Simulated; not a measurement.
The end point of a relaxation of SnSe. All values below come from PBE (plane waves to 420 eV, PAW, scalar-relativistic).

```xyz
2
Lattice="0.0000 3.0302 3.0302 3.0302 0.0000 3.0302 3.0302 3.0302 0.0000" Properties=species:S:1:pos:R:3 pbc="T T T"
Se     0.0000     0.0000     0.0000
Sn     3.0302     3.0302     3.0302
```

Question: Determine the symmetry and give the standard cell with its independent sites.

Answer: Space group Fm-3m (No. 225); a = b = c = 6.060 Å, α = β = γ = 90.00°

```json
[
 {"atom": "Se", "site": "4a", "symmetry": "m-3m", "x": "0.0000", "y": "0.0000", "z": "0.0000"},
 {"atom": "Sn", "site": "4b", "symmetry": "m-3m", "x": "0.5000", "y": "0.5000", "z": "0.5000"}
]
```

This is the rock salt type.

Question: Give the shortest distances between elements (the closest pairs, up to four, under 3.6 Å).

Answer: Se–Sn 3.03 Å.

```yaml
volume_per_atom: 27.82 Å³
```

No spin polarisation in the result.

The run could not lose the symmetry of its start.

All atoms sit on sites fixed by symmetry, so only the cell could relax.

The first start was generated by placing the elements on the sites of a structure type. A measured structure of SnSe has the same space group, Fm-3m (No. 225); the sites were not compared with it. Another known form has space group No. 62.
